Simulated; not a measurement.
The cell below belongs to a search over invented structures; it isn't taken from experiment.

Input and command of a plane-wave DFT calculation:

```yaml
crystal:
  lattice:
    - [3.0649673, -4.1751845, 0.0]
    - [3.0649673, 4.1751845, 0.0]
    - [0.0, 0.0, 3.01076313]
  atoms:
    - { symbol: La, position: [0.0, 0.0, 0.0] }
    - { symbol: Ga, position: [0.5, 0.5, 0.0] }
    - { symbol: Ga, position: [0.0, 0.5, 0.5] }
    - { symbol: Ga, position: [0.5, 0.0, 0.5] }
basis:
  ecutwfc: 420
kpoints:
  mp_grid: { grid: [4, 4, 6] }
hamiltonian:
  xc: pbe
scf:
  occupations: { method: gaussian, width: 0.2 }
  lower_state_search: "off"
output:
  forces: true
  stress: true
  eigenvalues: true
relax:
  adjacent_minimum: "off"
  f_tol: 0.08
  max_steps: 16
  cell: { stress_tol: 0.8 }
```

```bash
dft run input.yaml --threads 1 --pin off --max-ram 2560MiB --backend cpu --events-out ev --progress --plain --runs-dir out
```

Processor: Intel(R) Xeon(R) Processor @ 2.50GHz (Skylake/Cascade Lake), 1 thread, on a host shared with other jobs.

Problem. How long does it run, and how much memory does it take?

Solution. About 72 s, peak memory 0.43 GiB. It solves 30 bands at 28 k points (after reduction by symmetry) with about 1843 plane waves (on the last cell), in 36 SCF iterations over 5 ionic steps.
